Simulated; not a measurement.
Consider the following.

BiIO:
Space group P4/nmm, origin choice 1 (No. 129); a = b = 3.9936 Å, c = 9.3593 Å, α = β = γ = 90.00°

```csv
atom,site,symmetry,x,y,z
Bi,2c,4mm,0.5000,0.0000,0.1303
I,2c,4mm,0.0000,0.5000,0.3279
O,2a,-4m2,0.0000,0.0000,0.0000
```

This is the r²SCAN+D4-relaxed structure.

Question: All from DFT-r²SCAN+D4 with PAW potentials, unless another level is named. Give the hole effective mass.

Answer: 0.25, 1.7, 5.5 mₑ (principal values).

Question: And the band gap?

Answer: 1.92 eV (indirect).

Question: And the gap with spin–orbit coupling?

Answer: 1.51 eV.

Question: Predict the conduction-band minimum.

Answer: on the Γ–Z line, 68 % of the way from Γ (2 equivalent valleys).

Question: Next, the valence-band maximum?

Answer: on the Z–R line, 85 % of the way from Z.

The first step of the workflow began from a Materials Project structure, measured or hypothetical; the Crystallography Open Database files this formula in space group No. 129, but the cells were not matched. Its standing as an ambient phase is unchecked. The cell was relaxed with r²SCAN+D4 under the symmetry of its start; its stability against distortions is not shown here. Spin–orbit coupling is left out wherever it is not named.

Potentials: the later of the program's two PAW sets.
